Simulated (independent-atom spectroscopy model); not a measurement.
Simulated for a thin foil from relativistic binary-encounter-Bethe cross sections with tabulated yields, Coster-Kronig feeding and branching; no absorption or detector response. Only a fixed set of main lines is modelled (Kα, Kβ; from Sc Lℓ, Lη, Lα, Lβ1-4,6,15, Lγ1-3; from Gd Mα and Mβ, which are rough), and Siegbahn partners within 80 eV are merged at their weighted mean. Lines under 0.5 % are left out. Conditions: 80 keV beam, spectrum up to 10 keV.

Problem. Every element of the compound shows at least one peak. Which elements are present, and in what ratio?

```csv
energy (keV),relative intensity
1.037,4.9
1.068,1.9
1.188,100.0
1.219,42.2
1.291,5.5
1.686,3.9
1.762,1.5
1.922,100.0
1.996,42.5
2.035,0.61
2.068,6.3
2.078,0.51
2.347,0.86
9.876,66.3
```

In this model the signal per atom, relative to the largest, is 1.00 for the peak at 1.188, 1.00 for the peak at 1.922.

Solution. YGe. Assignments: 1.037 Ge Lℓ, 1.068 Ge Lη, 1.188 Ge Lα1,2, 1.219 Ge Lβ1, 1.291 Ge Lβ3,4, 1.686 Y Lℓ, 1.762 Y Lη, 1.922 Y Lα1,2, 1.996 Y Lβ1, 2.035 Y Lβ6, 2.068 Y Lβ3,4, 2.078 Y Lβ2,15, 2.347 Y Lγ2,3, 9.876 Ge Kα1,2. Intensity over signal per atom gives Ge 100.0/1.00 ≈ 100, Y 100.0/1.00 ≈ 100, in the ratio 1 : 1.
